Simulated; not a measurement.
# How far is this GePt from the hull?

Method: DFT PBE, scalar-relativistic, plane waves, PAW. Settings: cutoff 420 eV, Γ-centred meshes spaced at most about 0.3 Å⁻¹, and about 0.25 Å⁻¹ or finer for metals (2π included), Gaussian smearing. No spin polarisation.

Formation energies are uncorrected and refer to the elements' standard structures at the same level.

All energies are static (0 K, no zero-point motion). These runs have no spin–orbit coupling, which can matter for Pt.

The competitors are the elements and 6 reference phases of this chemical system (from databases or known types: Ge2Pt, Ge2Pt3, Ge3Pt2, GePt, GePt2, GePt3), relaxed at the same level; other known phases may be missing.

The candidate was reached from: AgO type (F-43m).

```
Ge Pt
1.0
     0.00000    2.81387    2.81387
     2.81387    0.00000    2.81387
     2.81387    2.81387    0.00000
Ge Pt
1 1
Cartesian
  0.0000 0.0000 0.0000
  4.2208 4.2208 4.2208
```

Q: Is it stable, and against what?

A: Not the lowest form: another structure of the same formula lies lower. Its formation energy is -0.195 eV/atom. The lowest competing phase at this composition is this:

```tsv
phase	space group	source	share of atoms	ΔE_f (eV/atom)
GePt	Pnma (No. 62)	COD	1.0000	-0.467
```

The candidate lies 0.27 eV/atom above this phase. The candidate matches no cell in the subsets of the Crystallography Open Database and the Materials Project at hand. The margin is far too high for a likely synthesis. It has the zinc blende type.
